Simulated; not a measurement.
# A decomposition energy, worked out: Zn2CdSe

Computed with DFT PBE, scalar-relativistic, plane waves, PAW. All cells share a 420 eV cutoff and Γ-centred k meshes spaced at most about 0.3 Å⁻¹ (about 0.25 or finer for metals, 2π included). No spin polarisation.

The zero of energy is the elements' standard structures at the same level; no fitted shifts are applied.

These are static total energies at zero pressure. The reference form of Se is held partly by dispersion forces, which this level lacks.

A trial structure of Zn2CdSe (reached from: random cell; relaxed: space group P6/mmm (No. 191), a = 4.776 Å, c = 5.272 Å) has a formation energy of 0.218 eV/atom. At its composition the lowest mixture among the elements and 9 reference phases computed alike (others may be missing) consists of these:

| phase | source | ΔE_f (eV/atom) |
| --- | --- | --- |
| Zn (solid) | element | -0.004 |
| Cd (solid) | element | -0.006 |
| ZnSe (F-43m) | Materials Project | -0.713 |

The lowest database cells of Zn (-0.004) and Cd (-0.006) lie slightly below the reference, hence the non-zero entries.

Problem. Write the balanced decomposition and find its energy per atom, per formula unit and per mole of formula units.

Solution. Balancing Zn, Cd and Se gives Zn2CdSe → Zn + Cd + ZnSe. The left side holds 4 atoms, and the products take 1/4 (Zn), 1/4 (Cd) and 2/4 (ZnSe) of them. The mixture therefore lies at 1/4 × (-0.004) + 1/4 × (-0.006) + 2/4 × (-0.713) = -0.359 eV/atom. The reaction energy is -0.359 − (0.218) = -0.577 eV/atom. Times 4 atoms that is -2.308 eV per Zn2CdSe, and times 96.485 it is -223 kJ per mole of Zn2CdSe. Decomposition is downhill, so the trial structure is unstable against this mixture.
